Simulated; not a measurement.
Task: Each is relaxed and computed with an electronic-structure code at the r²SCAN level (PAW). Which is the only metal?
A) Cs2P2Pd, Cmcm (Cs on 4c, Cs on 4c, P on 8g, Pd on 4a)
B) EuPAu, P6_3/mmc (P on 2c, Eu on 2a, Au on 2d)
C) YPO4, I4_1/amd (Y on 4a, P on 4b, O on 16h)
D) Rb2P2Pd, Cmcm (Rb on 4c, Rb on 4c, P on 8g, Pd on 4a)

Result: B, EuPAu, P6_3/mmc (P on 2c, Eu on 2a, Au on 2d). EuPAu: metal; Cs2P2Pd: gap 1.16 eV (indirect); YPO4: gap 6.59 eV (indirect); Rb2P2Pd: gap 1.25 eV (indirect). The 4f shell is in the valence, and the state reached may lie above the lowest one. Spin orders computed, not proven ground states: EuPAu, P6_3/mmc (P on 2c, Eu on 2a, Au on 2d) ferromagnetic. Standing as an ambient phase not checked: EuPAu, P6_3/mmc (P on 2c, Eu on 2a, Au on 2d); Cs2P2Pd, Cmcm (Cs on 4c, Cs on 4c, P on 8g, Pd on 4a); YPO4, I4_1/amd (Y on 4a, P on 4b, O on 16h); Rb2P2Pd, Cmcm (Rb on 4c, Rb on 4c, P on 8g, Pd on 4a). All cells were relaxed under the symmetry of their starts (and spin orders); stability against distortions was not tested throughout. Rows with no word on spin ran without spin polarisation. No Hubbard U is applied. Spin–orbit coupling is left out wherever it is not named.

Potentials: the later of the program's two PAW sets.
